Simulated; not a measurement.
FSi:
```yaml
crystal:
  lattice:
    - [3.96688, 0.00000, 0.00000]
    - [-1.98344, 3.43542, 0.00000]
    - [0.00000, 0.00000, 34.00000]
  atoms:
    - { symbol: Si, position: [0.33333, 0.66667, 0.48970] }
    - { symbol: Si, position: [0.66667, 0.33333, 0.51030] }
    - { symbol: F, position: [0.33333, 0.66667, 0.44183] }
    - { symbol: F, position: [0.66667, 0.33333, 0.55817] }
```
Free-standing layer in the xy plane with vacuum along z and no interaction between images.

Relaxed with PBE.

Q: All from PBE (plane waves, PAW), unless another level is named. Give the hole effective mass, in the valley at Γ.

A: band 1: 0.68 mₑ; band 2: 0.10 mₑ.

Q: Next, the electron affinity (Kohn–Sham)?

A: 5.76 eV.

Space group P-3m1 (capped honeycomb (chair)-type). The layer was typed in or built on a layer type; whether it exists free-standing was not checked. The PBE relaxation kept the symmetry of its start; its stability against distortions is not shown here.

Potentials: the later of the program's two PAW sets.

Edges and masses are those of Kohn–Sham bands, whose gap is no quasiparticle gap.
